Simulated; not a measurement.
Problem. Name crystals whose computed values (DFT-PBEsol with PAW potentials) fall in these windows: B₀ by P(V) fit (GPa) 48 to 56; electron conductivity mass (mₑ) 0.17 to 0.21.

Solution. 

```
crystal                                                  B₀ by P(V) fit (GPa)  electron conductivity mass (mₑ)
-------------------------------------------------------  --------------------  -------------------------------
AgBr, rock salt                                                          52.3                             0.18
Ca4Sb2O, I4/mmm (Ca on 4e, Ca on 4c, Sb on 4e, O on 2b)                  53.3                             0.20
```
Others may fit too.

Standing as an ambient phase not checked: Ca4Sb2O, I4/mmm (Ca on 4e, Ca on 4c, Sb on 4e, O on 2b). All cells were relaxed under the symmetry of their starts (and spin orders); stability against distortions was not tested throughout. Rows with no word on spin ran without spin polarisation. Spin–orbit coupling is left out wherever it is not named.

Potentials: the later of the program's two PAW sets.
